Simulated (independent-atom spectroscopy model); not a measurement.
**Tb₃Te₃N: X-ray fluorescence**

Material: Tb₃Te₃N, density 7.217 g/cm³ (from a DFT-relaxed cell). Calculated with the Sherman equation for a thick sample under monochromatic light: primary fluorescence only, ideal detector. Only a fixed set of main lines is modelled (Kα, Kβ; from Sc Lℓ, Lη, Lα, Lβ1-4,6,15, Lγ1-3; from Gd Mα and Mβ, which are rough), and Siegbahn partners within 80 eV are merged at their weighted mean. Lines under 1 keV or 0.3 % are left out.

Conditions: 59.54 keV photons, incidence 45°, take-off 45° from the surface.

```tsv
energy (keV)	assignment	relative intensity	depth (μm)
6.269	Tb Lα1,2	1.0	2.8
6.977	Tb Lβ1	0.75	3.6
27.202	Te Kα2	19.1	38
27.472	Te Kα1	36.1	39
30.978	Te Kβ1,3	12.4	47
31.704	Te Kβ2	2.5	48
43.744	Tb Kα2	54.5	48
44.482	Tb Kα1	100.0	49
50.228	Tb Kβ3	12.3	57
50.384	Tb Kβ1	23.9	57
51.702	Tb Kβ2	8.4	59
```

The depth is the 1/e sampling depth of each line in this geometry.

No peak is listed for N: its lines are not excited, lie outside the range or fall under the cut.
